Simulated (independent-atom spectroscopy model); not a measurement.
LaBi₂ClO₄: microprobe k-ratios

Material: LaBi₂ClO₄, density 7.34 g/cm³ (from a DFT-relaxed cell). k-ratios are calculated against notional pure-element standards by Monte Carlo with 8000 tracks; absorption is included, secondary fluorescence is not, and H to Be give no line. Absorption of lines under 1 keV comes from tables that are poor there, so their k-ratios are uncertain by tens of per cent; lines near an edge of the matrix are ill-defined too.

Beam 15 keV at normal incidence, take-off angle 40°.

| line | mass share (%) | k-ratio | k / mass fraction | escaping fraction | mean depth (nm) |
| --- | --- | --- | --- | --- | --- |
| La Lα | 21.2 | 0.189 | 0.89 | 0.86 | 200 |
| Bi Mα | 63.7 | 0.570 | 0.90 | 0.79 | 240 |
| Cl Kα | 5.4 | 0.0494 | 0.91 | 0.70 | 230 |
| O Kα | 9.8 | 0.0427 | 0.44 | 0.21 | 270 |

Run: 0.48 s of CPU time on 1 thread of Intel(R) Xeon(R) Processor @ 2.60GHz (shared host), peak memory 0.87 GiB. The time includes the standards where they had not yet been cached.
